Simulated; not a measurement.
ScAl$_{3}$N$_{4}$:
Space group P-6m2 (No. 187); a = b = 3.4563 Å, c = 8.4484 Å, α = β = 90.00°, γ = 120.00°

```tsv
atom	site	symmetry	x	y	z
Al	2g	3m.	0.0000	0.0000	0.2394
Al	1c	-6m2	0.3333	0.6667	0.0000
N	1a	-6m2	0.0000	0.0000	0.0000
N	2h	3m.	0.3333	0.6667	0.2370
Sc	1d	-6m2	0.3333	0.6667	0.5000
N	1b	-6m2	0.0000	0.0000	0.5000
```

Relaxed at zero pressure with plane-wave PAW PBE.

Problem. The volume is raised by 3 % and shape and atoms relax at that volume. What pressure results, and how do the axes share the change?

Solution. -5.2 GPa; a 0.9 %, b 0.9 %, c 1.1 %; the energy rises by 5 meV/atom.

Problem. The gap sampled on the k-mesh is 2.68 eV before. And after?

Solution. 2.55 eV.

Problem. Give the new structure, with the origin moved to the Al atom that was on site 1c.

Solution. 
Space group P-6m2 (No. 187); a = b = 3.489 Å, c = 8.540 Å, α = β = 90.00°, γ = 120.00°

| atom | site | symmetry | x | y | z |
|---|---|---|---|---|---|
| Al | 2i | 3m. | 0.6667 | 0.3333 | 0.2384 |
| Al | 1a | -6m2 | 0.0000 | 0.0000 | 0.0000 |
| N | 1e | -6m2 | 0.6667 | 0.3333 | 0.0000 |
| N | 2g | 3m. | 0.0000 | 0.0000 | 0.2365 |
| Sc | 1b | -6m2 | 0.0000 | 0.0000 | 0.5000 |
| N | 1f | -6m2 | 0.6667 | 0.3333 | 0.5000 |

The phase is kept; no other phase was compared at this pressure.

The start of the workflow was typed in or built on a structure type; neither database checked (COD, Materials Project) lists it. Its standing as an ambient phase is unchecked. The PBE relaxation kept the symmetry of its start; whether a distortion lowers the energy is not shown. No spin polarisation was allowed.

Potentials: the earlier of the program's two PAW sets.
